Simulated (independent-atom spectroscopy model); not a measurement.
# Ion backscattering of Ta₂Ni₂₁B₆

Material: Ta₂Ni₂₁B₆, density 9.732 g/cm³ (from a DFT-relaxed cell). Calculated for a thin film: kinematic factor at the mean atomic weight, Rutherford cross section in the laboratory frame with L'Ecuyer screening, area = atoms × cross section. Energy loss, isotope splitting and nuclear resonances are left out, resolution is ideal, and atoms about as light as the ion give no peak.

Input settings:

```yaml
task: "rbs"
elements: ["Ta", "Ni", "B"]
counts: [2, 21, 6]
density: 9.732   # g/cm^3
ion: "Li"
ion_energy: 2.0   # MeV
scattering_angle: 150   # deg
```

Conditions: 2 MeV ⁷Li ions, scattering angle 150°.

| energy (keV) | assignment | relative intensity | kinematic factor | cross section (b/sr) |
| --- | --- | --- | --- | --- |
| 108 | B | 0.35 | 0.0542 | 0.0314 |
| 1277 | Ni | 100.0 | 0.6387 | 2.54 |
| 1730 | Ta | 65.1 | 0.8652 | 17.4 |

Problem. How do the shares of the listed intensity compare with the atomic fractions?

Solution. Ni: 60.4 % of the intensity, 72.4 % of the atoms; Ta: 39.4 % of the intensity, 6.9 % of the atoms; B: 0.2 % of the intensity, 20.7 % of the atoms. The Rutherford cross section grows roughly as Z².
